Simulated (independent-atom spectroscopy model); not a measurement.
## X-ray reflectivity of CeO₂ / MoSe₂ / Ga₂O₃ / Si

Simulated: specular X-ray reflectivity by Parratt recursion with Névot-Croce roughness and Henke factors; no beam divergence or background; θ is the grazing angle of incidence, not 2θ. Photon energy 17479.3 eV; layers from the top.

```
layer  density (g/cm³)  thickness (nm)  roughness of its top (nm)
 CeO₂             6.26            15.1                       0.56
MoSe₂             6.43            4.86                       0.25
Ga₂O₃             5.12              18                       0.58
   Si             2.33       substrate                       0.94
```

```csv
θ (°),log₁₀ R
0.06,-0.01
0.07,-0.02
0.08,-0.02
0.09,-0.02
0.1,-0.03
0.11,-0.03
0.12,-0.04
0.13,-0.05
0.14,-0.07
0.15,-0.14
0.16,-0.44
0.17,-0.58
0.18,-1.20
0.19,-1.41
0.2,-1.10
0.21,-1.31
0.22,-1.71
0.23,-1.62
0.24,-1.58
0.25,-1.90
0.26,-2.56
0.27,-2.21
0.28,-1.93
0.29,-1.99
0.3,-2.31
0.31,-2.55
0.32,-2.39
0.33,-2.35
0.34,-2.57
0.35,-3.04
0.36,-2.99
0.37,-2.66
0.38,-2.59
0.39,-2.76
0.4,-3.08
0.41,-3.19
0.42,-3.03
0.43,-3.02
0.44,-3.23
0.45,-3.53
```

The reflectivity stays below one half from 0.16° on. Away from its ends the grid shows 6 minima deeper than 0.02 in log₁₀ R, and log₁₀ R is -3.5 at 0.45°.
